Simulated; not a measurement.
A plane-wave DFT run (scalar-relativistic PAW potentials unless the input names others): input and command.

```yaml
crystal:
  lattice:
    - [2.724911084, 0.0, 0.0]
    - [-1.362455542, 2.3598422218, 0.0]
    - [0.0, 0.0, 4.3306976446]
  atoms:
    - { symbol: Ru, position: [0.66666667, 0.33333333, 0.0] }
    - { symbol: Ir, position: [0.0, 0.0, 0.520781871] }
kpoints:
  mp_grid: { grid: [15, 15, 8] }
hamiltonian:
  xc: pbesol
scf:
  occupations: { method: gaussian, width: 0.1 }
output:
  forces: true
  eigenvalues: true
  stress: true
accuracy: high
```

```bash
dft run input.yaml --threads 1 --pin off --max-ram 1331MiB --backend cpu --events-out ev --progress --plain --runs-dir out
```

Abridged log:
```
Basis set: ecut = 420 eV, 549 PW (Γ), exchange–correlation on 48×48×72 points (8 copies of the dense FFT grid, shifted against one another)
Bands: 21, of which v1, the nominal top of the filled ones, is band 17 counted from 1 (16 counted from 0)
Symmetry: 6 space group operations
k-points: 192 of 1800 (time reversal used)
SCF iter   1: F=—  HF=-17615.547128 eV  |F-HF|=—  |Δ(HF+E_count)|=         —  Δρ=1.19e-2  dr2=2.75e-2  ethr=1.77e-3  ⟨swp⟩=4.4  Hψ=15503  notcnv=0
SCF iter   2: F=—  HF=-17615.544337 eV  |F-HF|=—  |Δ(HF+E_count)|=   2.79e-3  Δρ=6.42e-3  dr2=7.57e-3  ethr=8.33e-5  ⟨swp⟩=1.2  Hψ=5842  notcnv=0
SCF iter   3: F=—  HF=-17615.543035 eV  |F-HF|=—  |Δ(HF+E_count)|=   1.30e-3  Δρ=4.50e-4  dr2=2.85e-5  ethr=2.29e-5  ⟨swp⟩=2.0  Hψ=5495  notcnv=0
SCF iter   4: F=—  HF=-17615.543062 eV  |F-HF|=—  |Δ(HF+E_count)|=   2.68e-5  Δρ=2.67e-4  dr2=4.68e-5  ethr=8.63e-8  ⟨swp⟩=2.0  Hψ=6996  notcnv=0
SCF iter   5: F=—  HF=-17615.543052 eV  |F-HF|=—  |Δ(HF+E_count)|=   1.01e-5  Δρ=1.08e-4  dr2=8.10e-6  ethr=8.63e-8  ⟨swp⟩=2.0  Hψ=5689  notcnv=0
SCF iter   6: F=—  HF=-17615.543050 eV  |F-HF|=—  |Δ(HF+E_count)|=   2.01e-6  Δρ=1.94e-5  dr2=1.25e-7  ethr=2.46e-8  ⟨swp⟩=2.0  Hψ=5550  notcnv=0
SCF iter   7: F=-17615.543050 eV  HF=-17615.543050 eV  |F-HF|=2.00e-9  |Δ(HF+E_count)|=   2.49e-8  Δρ=5.85e-6  dr2=4.58e-9  ethr=3.03e-10  ⟨swp⟩=5.2  Hψ=14079  notcnv=0
SCF iter   8: F=—  HF=-17615.543050 eV  |F-HF|=—  |Δ(HF+E_count)|=  2.22e-10  Δρ=1.05e-6  dr2=1.28e-10  ethr=1.39e-11  ⟨swp⟩=2.2  Hψ=5790  notcnv=0
SCF iter   9: F=-17615.543050 eV  HF=-17615.543050 eV  |F-HF|=3.64e-12  |Δ(HF+E_count)|=  7.28e-12  Δρ=1.16e-7  dr2=1.21e-12  ethr=1.00e-12  ⟨swp⟩=4.0  Hψ=14246  notcnv=0
SCF 1 converged in 9 iterations: F = -17615.543050 eV  dr2 = 1.21e-12
SCF converged after 9 iterations
Free energy (F): -17615.543050 eV
Harris-Foulkes:  -17615.543050 eV  (|F-HF|=3.64e-12)
Internal energy: -17615.531413 eV  (E = F + TS)
E sigma→0 (E₀):  -17615.537231 eV
Entropy (-TS):   -0.011637 eV (-5.818 meV/atom)
Fermi energy:    24.570789 eV
--- Forces (eV/Å), atoms counted from 1 ---
  atom   1  Ru     0.00000000     0.00000000     1.11793336
  atom   2  Ir     0.00000000     0.00000000    -1.11793331
--- Stress (GPa, compression-positive) ---
       -5.620104       0.000000       0.000000
        0.000000      -5.620104       0.000000
        0.000000       0.000000      -1.887925
  P = ⅓ Tr σ = -4.3760 GPa (-43.760 kbar)
```

Apart from outputs and empty bands, the input differs from a reference run on usual settings in accuracy: not typed → "high"; basis.ecutwfc: 420 → not typed. The reference, at the same geometry (not necessarily relaxed), gave pressure -4.38 GPa, largest force 1.118 eV/Å, no gap on the mesh. This run converged in 9 SCF iterations (reference: 7) with an energy at zero smearing within 0.01 meV/atom of the reference's, pressure -4.38 GPa, largest force 1.118 eV/Å, no gap on the mesh.

Time and hardware: of two timed runs behind this (inputs of 2 atoms), the shorter needed 15 s of wall time and the longer 19 s, on one thread (processor not recorded). Among them: PBEsol single point, 15 s. The program was a development build.
